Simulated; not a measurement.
BeTe (wurtzite, P6_3mc) at seven volumes, r²SCAN in a plane-wave PAW code, shape and atoms relaxed at each. One row is withheld.

```csv
V (Å³/atom),P (GPa),gap on the k-mesh (eV)
20.600,6.70,2.39
21.279,4.12,2.46
21.958,1.91,2.52
22.638,0.00,2.57
23.317,-1.65,2.62
23.996,?,?
24.675,-4.29,2.71
```

Problem. Fit the shown pressures and predict the withheld one.

Solution. P = (3/2)B₀(x^(7/2) − x^(5/2))[1 + (3/4)(B′ − 4)(x − 1)] with x = (V₀/V)^(2/3). Least squares on the six rows gives V₀ = 22.637 Å³/atom, B₀ = 59.0 GPa, B′ = 3.94. At V = 23.996, x = 0.9619 and P = -3.07 GPa. The run itself gave -3.06 GPa.

Problem. Do the same for the gap.

Solution. A parabola in y = ln(V/V₀) gives E_g = 2.57 + (1.7)y + (-2)y² eV; at y = 0.0583 that is 2.67 eV. The run gave 2.67 eV.

The workflow started from a Materials Project entry (that database holds measured and hypothetical structures alike); the Crystallography Open Database copy checked does not list it. COD files the formula under space group No. 216, so this cell is another polymorph or a model. Its standing as an ambient phase is unchecked. The r²SCAN relaxation kept the symmetry of its start; its stability against distortions is not shown here. Scalar-relativistic: spin–orbit coupling is off unless named, which matters more the heavier the elements.

Potentials: the later of the program's two PAW sets.
